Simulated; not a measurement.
HgSe:
```
CELL_PARAMETERS angstrom
      4.56657     0.00000     0.00000
     -2.28328     3.95477     0.00000
      0.00000     0.00000     9.96759
ATOMIC_POSITIONS crystal
  Hg 0.73758 0.00000 0.66667
  Hg 0.00000 0.73758 0.33333
  Hg 0.26242 0.26242 0.00000
  Se 0.47781 0.00000 0.16667
  Se 0.00000 0.47781 0.83333
  Se 0.52219 0.52219 0.50000
```

Relaxed with PBE.

**Question.** Which orbitals make up the states near the band edges in plane-wave PAW PBE?

**Answer.** Top 1 eV of the valence band: Se 4p 89 %. Bottom 1 eV of the conduction band: Se 4p 48 %, Hg 6s 33 %, outside the projected shells 11 %. Projections are on Löwdin-orthogonalised atomic valence shells; empty p or d shells of many metals are not among them.

**Question.** Tabulate the density of states.

**Answer.** States/eV per cell of 6 atoms, in 0.25 eV bins, energy from the valence-band maximum.

```
E (eV)  total  Hg 5d  Se 4p  Hg 6s
------  -----  -----  -----  -----
-7.85    0.00   0.00   0.00   0.00
-7.60    0.00   0.00   0.00   0.00
-7.35    0.23   0.17   0.05   0.01
-7.10    6.46   4.96   1.14   0.25
-6.85    3.79   2.90   0.62   0.08
-6.60    6.36   5.12   0.86   0.06
-6.35   25.79  23.69   1.65   0.12
-6.10   28.73  27.69   0.67   0.11
-5.85   46.26  45.67   0.29   0.06
-5.60    2.38   2.14   0.06   0.02
-5.35    0.00   0.00   0.00   0.00
-5.10    0.00   0.00   0.00   0.00
-4.85    0.00   0.00   0.00   0.00
-4.60    0.00   0.00   0.00   0.00
-4.35    0.31   0.06   0.12   0.14
-4.10    4.06   0.62   1.53   1.80
-3.85    9.80   1.59   3.53   4.42
-3.60    3.20   0.38   1.23   1.46
-3.35    4.19   0.32   1.88   1.74
-3.10    1.68   0.09   0.80   0.65
-2.85    0.91   0.03   0.57   0.24
-2.60    2.11   0.07   1.75   0.18
-2.35    2.63   0.09   2.29   0.12
-2.10    3.91   0.13   3.48   0.12
-1.85    4.49   0.16   4.00   0.13
-1.60    5.82   0.21   5.19   0.18
-1.35    5.20   0.20   4.60   0.17
-1.10    4.34   0.20   3.79   0.15
-0.85    4.58   0.22   4.07   0.08
-0.60    6.76   0.33   6.00   0.19
-0.35    5.73   0.28   5.14   0.15
-0.10    2.27   0.12   2.08   0.04
0.15     0.00   0.00   0.00   0.00
0.40     0.00   0.00   0.00   0.00
0.65     0.00   0.00   0.00   0.00
0.90     0.00   0.00   0.00   0.00
1.15     0.01   0.00   0.01   0.00
1.40     0.22   0.02   0.12   0.06
1.65     0.42   0.03   0.22   0.13
1.90     2.56   0.12   1.21   0.84
2.15     4.01   0.15   1.84   1.36
2.40     4.37   0.14   1.95   1.51
2.65     3.93   0.13   1.83   1.38
2.90     3.02   0.09   1.31   1.05
3.15     5.11   0.13   2.02   1.66
3.40     1.92   0.02   0.38   0.31
3.65     2.31   0.01   0.24   0.16
3.90     2.23   0.01   0.16   0.08
4.15     1.38   0.01   0.11   0.04
4.40     1.11   0.00   0.07   0.03
4.65     3.12   0.01   0.13   0.05
4.90     4.93   0.01   0.21   0.11
5.15     3.79   0.01   0.11   0.05
5.40     3.41   0.01   0.15   0.08
5.65     4.73   0.02   0.18   0.10
5.90     3.51   0.01   0.14   0.08
```

Space group P3_221. The cell is a constructed one: a structure type filled with these elements; the Crystallography Open Database copy checked does not list it. COD files the formula under space group No. 216, so this cell is another polymorph or a model. Whether it is the stable phase at ambient conditions was not checked. The PBE relaxation kept the symmetry of its start; its stability against distortions is not shown here. A crystal of weakly bound chains computed without a dispersion correction: the cell and the soft elastic constants depend strongly on that. Scalar-relativistic: spin–orbit coupling is off unless named, which matters more the heavier the elements.

Potentials: the later of the program's two PAW sets.
